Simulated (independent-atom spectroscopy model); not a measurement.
# Microprobe k-ratios of RbMgCO₃F

Material: RbMgCO₃F, density 3.213 g/cm³ (from a DFT-relaxed cell). Simulated microprobe data: single-scattering Monte Carlo (8000 tracks, Dirac elastic cross sections, Joy-Luo stopping), k-ratios against notional pure-element standards, absorption on the way out, no fluorescence or Coster-Kronig feeding. H to Be give no line. Absorption of lines under 1 keV comes from tables that are poor there, so their k-ratios are uncertain by tens of per cent; lines near an edge of the matrix are ill-defined too.

Beam 25 keV at normal incidence, take-off angle 40°.

```tsv
line	mass share (%)	k-ratio	k / mass fraction	escaping fraction	mean depth (nm)
Rb Lα	45.3	0.319	0.70	0.48	1400
Mg Kα	12.9	0.0661	0.51	0.34	1400
C Kα	6.4	0.00886	0.14	0.02	1500
O Kα	25.4	0.0556	0.22	0.08	1500
F Kα	10.1	0.0179	0.18	0.08	1500
```

Run: 0.90 s of CPU time on 1 thread of Intel(R) Xeon(R) Processor @ 2.60GHz (shared host), peak memory 0.87 GiB. The time includes the standards where they had not yet been cached.
